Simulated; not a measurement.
Task: Each is relaxed and computed with DFT-r²SCAN with PAW potentials. Which is the only metal?
(A) Ba2YOsO6, I4/mmm (Pearson symbol tI20)
(B) GaGeTe, R-3m (Ga on 6c, Ge on 6c, Te on 6c)
(C) YCo2Ge2, I4/mmm (Y on 2a, Co on 4d, Ge on 4e)
(D) Cs2MnCl4, I4/mmm (Cs on 4e, Mn on 2a, Cl on 4e, Cl on 4c)

Result: C, YCo2Ge2, I4/mmm (Y on 2a, Co on 4d, Ge on 4e). YCo2Ge2: metal; Ba2YOsO6: gap 0.72 eV (indirect); Cs2MnCl4: gap 2.58 eV (indirect); GaGeTe: gap 0.60 eV (direct). Spin orders computed, not proven ground states: Ba2YOsO6, I4/mmm (Pearson symbol tI20) antiferromagnetic; Cs2MnCl4, I4/mmm (Cs on 4e, Mn on 2a, Cl on 4e, Cl on 4c) ferromagnetic. Standing as an ambient phase not checked: YCo2Ge2, I4/mmm (Y on 2a, Co on 4d, Ge on 4e); Ba2YOsO6, I4/mmm (Pearson symbol tI20); Cs2MnCl4, I4/mmm (Cs on 4e, Mn on 2a, Cl on 4e, Cl on 4c); GaGeTe, R-3m (Ga on 6c, Ge on 6c, Te on 6c). Weakly bound layers, chains or molecules computed without a dispersion correction, so cells and soft constants are ill determined: GaGeTe, R-3m (Ga on 6c, Ge on 6c, Te on 6c). All cells were relaxed under the symmetry of their starts (and spin orders); stability against distortions was not tested throughout. Rows with no word on spin ran without spin polarisation. Spin–orbit coupling is left out wherever it is not named.

Potentials: the later of the program's two PAW sets.
